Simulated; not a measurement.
PtW (Cmcm), relaxed with PBEsol (plane waves, PAW): a = 2.6867 Å, b = 10.4886 Å, c = 4.3214 Å, α = 90.00°, β = 90.00°, γ = 90.00°.

| Quantity | Value |
|---|---|
| ΔH_f (eV/atom) | -0.20 |

Q: The same phase is relaxed and computed with PBE in the same code. What are the cell and these values now?

A: a = 2.715 Å, b = 10.623 Å, c = 4.358 Å, α = 90.00°, β = 90.00°, γ = 90.00°.

- ΔH_f (eV/atom): -0.17

Typed or built starts, not in the databases checked: PtW, Cmcm (W on 4c, Pt on 4c). All cells were relaxed under the symmetry of their starts (and spin orders); stability against distortions was not tested throughout. Rows with no word on spin ran without spin polarisation. Spin–orbit coupling is left out wherever it is not named.

Potentials: the earlier of the program's two PAW sets. The files were generated under PBE; for other functionals the program regenerates the frozen cores, and for LDA and PBEsol the local potential too.

The program is a plane-wave DFT code.

Formation energies count from the lowest solids of the elements computed at the same level, not from gases.
